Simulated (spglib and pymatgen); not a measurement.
Space group Pnma (No. 62); a = 5.756 Å, b = 3.730 Å, c = 6.112 Å, α = β = γ = 90.00°

| atom | site | symmetry | x | y | z |
|---|---|---|---|---|---|
| Ge | 4c | .m. | 0.1861 | 0.2500 | 0.4120 |
| Pt | 4c | .m. | 0.0019 | 0.7500 | 0.1927 |

Which lines does a powder of this crystal give with neutron radiation (λ = 1.5401 Å)?

Simulated powder pattern, neutron, λ = 1.5401 Å (kinematic, ideal powder, no thermal factors, coherent scattering alone; the 30 strongest lines at most, above 1 %, up to 2θ = 90°):

| 2θ (°) | d (Å) | I/Imax (%) | hkl |
|---|---|---|---|
| 27.99 | 3.184 | 16 | (011) |
| 32.09 | 2.786 | 48 | (111) |
| 33.15 | 2.699 | 24 | (102) |
| 39.50 | 2.279 | 13 | (210) |
| 41.24 | 2.187 | 62 | (112) |
| 42.28 | 2.135 | 100 | (211) |
| 43.13 | 2.095 | 32 | (202) |
| 47.28 | 1.920 | 19 | (103) |
| 48.77 | 1.865 | 43 | (020) |
| 49.75 | 1.831 | 26 | (301) |
| 51.02 | 1.788 | 41 | (013) |
| 60.25 | 1.534 | 17 | (122) |
| 66.92 | 1.397 | 14 | (303) |
| 67.12 | 1.393 | 32 | (222) |
| 68.23 | 1.373 | 16 | (114) |
| 70.00 | 1.343 | 12 | (410) |
| 70.28 | 1.338 | 21 | (123) |
| 71.92 | 1.311 | 25 | (411) |
| 72.23 | 1.306 | 29 | (321) |
| 76.70 | 1.241 | 9.3 | (223) |
| 80.19 | 1.196 | 20 | (105) |
| 80.49 | 1.192 | 11 | (131) |
| 81.86 | 1.175 | 9.1 | (403) |
| 83.38 | 1.158 | 9.7 | (124) |
| 85.05 | 1.139 | 11 | (420) |
| 85.11 | 1.139 | 12 | (115) |
| 85.15 | 1.138 | 61 | (314) |
| 85.98 | 1.129 | 21 | (132) |
| 86.68 | 1.122 | 35 | (231) |
| 87.07 | 1.118 | 21 | (323) |

Coordinates from mp-542640 of the Materials Project (computed, not measured). (spglib and pymatgen; tolerance 0.01 Å.)
